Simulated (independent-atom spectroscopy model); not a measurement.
## Nb₄V₂Si₅: electron backscattering and penetration

Material: Nb₄V₂Si₅, density 6.305 g/cm³ (from a DFT-relaxed cell). Monte Carlo simulation with 6000 electron tracks, free-atom Dirac elastic cross sections and the Joy-Luo stopping power; no straggling, secondaries or channelling.

Input settings:

```yaml
task: "sem"
elements: ["Nb", "V", "Si"]
counts: [4, 2, 5]
density: 6.305   # g/cm^3
beam_energy: [7, 20, 30]   # keV
tilt: 0   # deg
```

Beam tilt 0° from the normal.

```csv
beam (keV),backscatter coefficient,mean exit energy / beam energy,depth holding 99 % of tracks (nm),median deposition depth (nm),radius holding 90 % of exits (nm)
7,0.30,0.69,260,83,140
20,0.31,0.69,1500,460,810
30,0.30,0.70,2900,910,1600
```

Run: 1.6 s of CPU time on 1 thread of Intel(R) Xeon(R) Processor @ 2.60GHz (shared host), peak memory 0.87 GiB.
